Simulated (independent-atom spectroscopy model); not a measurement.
Calculated for a thin film: kinematic factor at the mean atomic weight, Rutherford cross section in the laboratory frame with L'Ecuyer screening, area = atoms × cross section. Energy loss, isotope splitting and nuclear resonances are left out, resolution is ideal, and atoms about as light as the ion give no peak. Conditions: 1 MeV ⁴He ions, scattering angle 150°.

Question: Which composition gives this spectrum?

| energy (keV) | relative intensity |
| --- | --- |
| 538 | 11.2 |
| 626 | 40.5 |
| 882 | 100.0 |

In this model the signal per atom, relative to the largest, is 0.0559 for the peak at 538, 0.101 for the peak at 626, 1.00 for the peak at 882.

A. Mg₂SnS₄
B. Mg₂Sn₂S₅
C. Mg₂SnS₂
D. Mg₂Sn₂S₃

Answer: A. Assignments: 538 Mg, 626 S, 882 Sn. Intensity over signal per atom gives Mg 11.2/0.0559 ≈ 200, S 40.5/0.101 ≈ 400, Sn 100.0/1.00 ≈ 100, in the ratio 2 : 4 : 1.
